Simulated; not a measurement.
# Map of one atom of the cell for TaC (rock salt)

TaC (rock salt)

```xyz
4
Lattice="0.0000 4.4623 4.4623 2.2312 0.0000 2.2312 2.2312 2.2312 0.0000" Properties=species:S:1:pos:R:3 pbc="T T T"
C      0.0000     0.0000     0.0000
C      0.0000     2.2312     2.2312
Ta     2.2312     2.2312     2.2312
Ta     2.2312     4.4623     4.4623
```

In this cell atom 3 (Ta, nearest neighbour C at 2.231 Å; its periodic images, 3.2 Å or more away, move with it) is moved by u·(1.000, 0.000, 0.000) + v·(0.000, 1.000, 0.000); the rest is frozen.

Calculation: r2SCAN (plane waves to 500 eV, PAW, scalar-relativistic). k mesh 7×14×14 (Γ-centred), Fermi-Dirac smearing 0.05 eV. The energy includes the smearing's −TS. Stress and pressure are positive under compression. With partly filled bands, energies and forces of such displacements shift with the k mesh and the smearing. Spin-orbit coupling is left out, though Ta is heavy. TaC is run without spin polarisation. TaC was relaxed with its symmetry unable to fall. ΔE is measured from the undisplaced structure. Axes are in Å.

ΔE (meV/cell), with u across and v down:

```tsv
v \ u	-0.330	-0.165	0.000	0.165	0.330
-0.330	1150	753	754	1088	1924
-0.165	753	235	137	353	1088
0.000	754	137	0	137	754
0.165	1088	353	137	235	753
0.330	1924	1088	754	753	1150
```

P (GPa), with u across and v down:

```csv
v \ u,-0.330,-0.165,0.000,0.165,0.330
-0.330,17.1,11.5,10.4,13.8,22.2
-0.165,11.5,4.3,2.4,5.2,13.8
0.000,10.4,2.4,0.0,2.4,10.4
0.165,13.8,5.2,2.4,4.3,11.5
0.330,22.2,13.8,10.4,11.5,17.1
```

Key numbers:

Lowest place on the grid: u = 0.000 Å, v = 0.000 Å (0 meV/cell). Highest place on the grid, met at several equal points: u = 0.330 Å, v = -0.330 Å; u = -0.330 Å, v = 0.330 Å (1924 meV/cell).

The 25 points together took very roughly 50 core-minutes.

(A displaced cell: forces are minus the slopes of the energy, force constants its curvatures, and phonons follow from these.)
